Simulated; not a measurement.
A starting guess for InP:

```xyz
2
Lattice="3.1791 0.0000 0.0000 0.0000 3.1791 0.0000 0.0000 0.0000 3.1791" Properties=species:S:1:pos:R:3 pbc="T T T"
In     0.0000     0.0000     0.0000
P      1.5896     1.5896     1.5896
```

What pressure does PBE in a plane-wave PAW code find here?

27.7 GPa.

Cell and atoms are relaxed under the start's symmetry. What changes?

The volume grows by 27.6 % and the energy changes by -302 meV/atom; space group Pm-3m. Structure at the end of this first relaxation, on a coarse k-mesh:
```xyz
2
Lattice="3.4486 0.0000 0.0000 0.0000 3.4486 0.0000 0.0000 0.0000 3.4486" Properties=species:S:1:pos:R:3 pbc="T T T"
In     0.0000     0.0000     0.0000
P      1.7243     1.7243     1.7243
```

A made-up cell: these elements were put on the sites of a structure type; neither database checked (COD, Materials Project) lists it. It is not the phase usual at ambient conditions (space group No. 216). The cell was relaxed with PBE under the symmetry of its start; whether a distortion lowers the energy is not shown.

Potentials: the earlier of the program's two PAW sets.
